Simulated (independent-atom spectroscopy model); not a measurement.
# X-ray reflectivity of AlN / Rh / WO₃ / Sn / Si

Simulated: specular X-ray reflectivity by Parratt recursion with Névot-Croce roughness and Henke factors; no beam divergence or background; θ is the grazing angle of incidence, not 2θ. Photon energy 8047.8 eV; layers from the top.

| layer | density (g/cm³) | thickness (nm) | roughness of its top (nm) |
| --- | --- | --- | --- |
| AlN | 2.97 | 23.4 | 0.48 |
| Rh | 12.03 | 5.72 | 0.74 |
| WO₃ | 6.92 | 24.5 | 0.18 |
| Sn | 6.43 | 46.8 | 0.81 |
| Si | 2.33 | substrate | 0.82 |

```tsv
θ (°)	log₁₀ R
0.06	0.00
0.07	0.00
0.08	0.00
0.09	0.00
0.1	0.00
0.11	-0.01
0.12	-0.01
0.13	-0.01
0.14	-0.01
0.15	-0.01
0.16	-0.01
0.17	-0.01
0.18	-0.01
0.19	-0.01
0.2	-0.01
0.21	-0.02
0.22	-0.02
0.23	-0.02
0.24	-0.03
0.25	-0.04
0.26	-0.05
0.27	-0.08
0.28	-0.14
0.29	-0.23
0.3	-0.23
0.31	-0.16
0.32	-0.12
0.33	-0.11
0.34	-0.11
0.35	-0.14
0.36	-0.18
0.37	-0.23
0.38	-0.30
0.39	-0.36
0.4	-0.42
0.41	-0.48
0.42	-0.49
0.43	-0.47
0.44	-0.48
0.45	-0.48
0.46	-0.46
0.47	-0.47
0.48	-0.53
0.49	-0.58
0.5	-0.63
0.51	-0.69
0.52	-0.81
0.53	-0.93
0.54	-0.98
0.55	-0.99
```

The reflectivity stays below one half from 0.39° on. Away from its ends the grid shows 1 minimum deeper than 0.02 in log₁₀ R, and log₁₀ R is -1.0 at 0.55°.
